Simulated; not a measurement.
BiB (zinc blende), relaxed and computed with several functionals (plane waves, PAW). Much of their spread follows the volume that each gives.

```tsv
functional	V (Å³/atom)	K_Hill (GPa)
PBEsol	20.29	81.8
LDA	19.80	87.1
r²SCAN	20.68	80.2
PBE	21.04	?
```

Q: Fit a straight line to ln K against ln V and predict the withheld value.

A: Least squares on the 3 shown rows: ln K = -1.93 × ln V + (10.225), with a scatter of 1 %. For PBE this gives 77.1. The run itself gave 73.5, outside the scatter. PBE's volume lies beyond the fitted range, and three rows from different functionals fix the slope only loosely, so the small scatter understates the uncertainty of this extrapolation.

Constructed cells (a structure type filled with these elements, in neither database checked): BiB, zinc blende. All cells were relaxed under the symmetry of their starts (and spin orders); stability against distortions was not tested throughout. Scalar-relativistic: spin–orbit coupling is off unless named, which matters more the heavier the elements.

Potentials: the later of the program's two PAW sets.

The program is a plane-wave DFT code.
